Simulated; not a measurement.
H:
```xyz
4
Lattice="5.2168 0.0000 0.0000 -2.6084 4.5179 0.0000 0.0000 0.0000 7.4887" Properties=species:S:1:pos:R:3 pbc="T T T"
H      0.0000     3.0119     1.5015
H      2.6084     1.5060     5.9872
H      2.6084     1.5060     5.2459
H      0.0000     3.0119     2.2428
```

Relaxed with r²SCAN. Special points in fractions of this cell's reciprocal vectors: Γ (0.000, 0.000, 0.000); M (0.500, 0.000, 0.000); K (0.333, 0.333, 0.000); A (0.000, 0.000, 0.500); L (0.500, 0.000, 0.500); H (0.333, 0.333, 0.500).

Q: List the band energies nearest the valence-band maximum at these points for r²SCAN (plane waves, PAW).

A: In eV from the valence-band maximum; about four levels below and three above (degenerate sets whole), none deeper than 8.9 eV; points with the same levels are listed once.

```csv
k,below,above
Γ,-0.10 0.00,11.24 11.85 14.13
M,-0.04 -0.01,12.14 12.31 12.92
K,-0.02 -0.02,12.49 12.73 12.73
A,-0.05 -0.05,11.45 11.45 14.75 14.75
L,-0.03 -0.03,11.87 11.87 13.63 13.63
H,-0.02 -0.02,12.10 12.10 13.17 13.17
```

Space group P6_3/mmc. Symmetry was held in the r²SCAN relaxation. The substance is a gas or liquid at ambient conditions; this is its low-temperature solid. A crystal of weakly bound units computed without a dispersion correction: the cell and the soft elastic constants depend strongly on that.

Potentials: the later of the program's two PAW sets.
